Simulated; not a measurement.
Data:

CeRh:
```xyz
4
Lattice="1.9073 -5.7398 0.0000 1.9073 5.7398 0.0000 0.0000 0.0000 3.9468" Properties=species:S:1:pos:R:3 pbc="T T T"
Ce     1.9073    -4.1776     2.9601
Ce     1.9073     4.1776     0.9867
Rh     1.9073    -1.1157     2.9601
Rh     1.9073     1.1157     0.9867
```

This is the r²SCAN-relaxed structure.

All from DFT-r²SCAN with PAW potentials, unless another level is named. Predict the density of states at the Fermi level.

1.4 states/eV per atom (mean over ±0.08 eV).

Next, the formation energy from the elements (no fitted shifts)?

-0.79 eV/atom.

Space group Cmcm. The workflow started from a Materials Project entry (that database holds measured and hypothetical structures alike); the Crystallography Open Database copy checked does not list it. Whether it is the stable phase at ambient conditions was not checked. The cell was relaxed with r²SCAN under the symmetry of its start; whether a distortion lowers the energy is not shown. The workflow began spin-polarised and lost its moments. The 4f shell is in the valence. No Hubbard U is applied. The references are fcc Ce and fcc Rh, both computed without magnetic moments. Whether a magnetic 4f state of Ce lies lower at this level is not shown; if it does, the formation energy is less negative. Spin–orbit coupling is left out wherever it is not named.

Potentials: the later of the program's two PAW sets.
